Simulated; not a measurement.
CsGeI3:
```yaml
crystal:
  lattice:
    - [4.21766, 2.43507, 3.58885]
    - [-4.21766, 2.43507, 3.58885]
    - [0.00000, -4.87014, 3.58885]
  atoms:
    - { symbol: Cs, position: [0.59468, 0.59468, 0.59468] }
    - { symbol: Ge, position: [0.12799, 0.12799, 0.12799] }
    - { symbol: I, position: [0.09133, 0.09133, 0.58266] }
    - { symbol: I, position: [0.09133, 0.58266, 0.09133] }
    - { symbol: I, position: [0.58266, 0.09133, 0.09133] }
```

Relaxed with r²SCAN. Special points in fractions of this cell's reciprocal vectors: Γ (0.000, 0.000, 0.000); T (0.500, 0.500, 0.500); H2 (0.526, 0.474, 0.500); H0 (0.500, -0.474, 0.474); L (0.500, 0.000, 0.000); S0 (0.487, -0.487, 0.000); S2 (0.513, 0.000, 0.487); F (0.500, 0.000, 0.500).

Question: List the band energies nearest the valence-band maximum at these points for r²SCAN with spin–orbit coupling in a plane-wave PAW code.

Answer: In eV from the valence-band maximum; about four levels below and three above (degenerate sets whole), none deeper than 8.9 eV; points with the same levels are listed once.

```csv
k,below,above
Γ,-1.46 -1.46 -1.45 -1.45,3.32 3.32 3.61 3.61
T,-1.10 -1.10 0.00 0.00,1.00 1.00 1.36 1.36
H2,-1.10 -1.10 -0.04 -0.02,1.00 1.04 1.38
L,-1.71 -1.71 -1.23 -1.23,1.83 1.83 4.17 4.17
S0,-1.34 -1.34 -0.59 -0.58,1.44 1.46 1.76
F,-1.34 -1.34 -0.58 -0.58,1.44 1.44 1.76 1.76
```

Space group R3m. The first step of the workflow began from a Materials Project structure, measured or hypothetical; the Crystallography Open Database files this formula in space group No. 160, but the cells were not matched. Its standing as an ambient phase is unchecked. The r²SCAN relaxation kept the symmetry of its start; of distortions, only those at the zone centre were tested.

Potentials: the later of the program's two PAW sets.
